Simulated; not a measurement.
**From formation energies to a reaction energy: MoW3**

Level of theory: DFT PBE, scalar-relativistic, plane waves, PAW. Settings: cutoff 420 eV, Γ-centred meshes spaced at most about 0.3 Å⁻¹, and about 0.25 Å⁻¹ or finer for metals (2π included), Gaussian smearing. No spin polarisation.

Energies over the elements count from the elements' standard structures at the same level, with no fitted energy shifts.

All energies are static (0 K, no zero-point motion). Spin–orbit coupling, which can matter for W, is left out.

A trial structure of MoW3 (reached from: Mo and W ordered on fcc sites; relaxed: space group Cmmm (No. 65), a = 5.353 Å, b = 9.165 Å, c = 2.676 Å) has a formation energy of 0.373 eV/atom. At its composition the lowest mixture among the elements and 1 reference phase computed alike (others may be missing) consists of these:

| phase | source | ΔE_f (eV/atom) |
| --- | --- | --- |
| W (solid) | element | 0.000 |
| MoW (Cmmm) | Materials Project | -0.002 |

Q: Write the balanced decomposition and find its energy per atom, per formula unit and per mole of formula units.

A: Balancing Mo and W gives MoW3 → 2 W + MoW. The left side holds 4 atoms, and the products take 2/4 (W) and 2/4 (MoW) of them. The mixture therefore lies at 2/4 × (0.000) + 2/4 × (-0.002) = -0.001 eV/atom. The reaction energy is -0.001 − (0.373) = -0.374 eV/atom. Times 4 atoms that is -1.496 eV per MoW3, and times 96.485 it is -144 kJ per mole of MoW3. Decomposition is downhill, so the trial structure is unstable against this mixture.
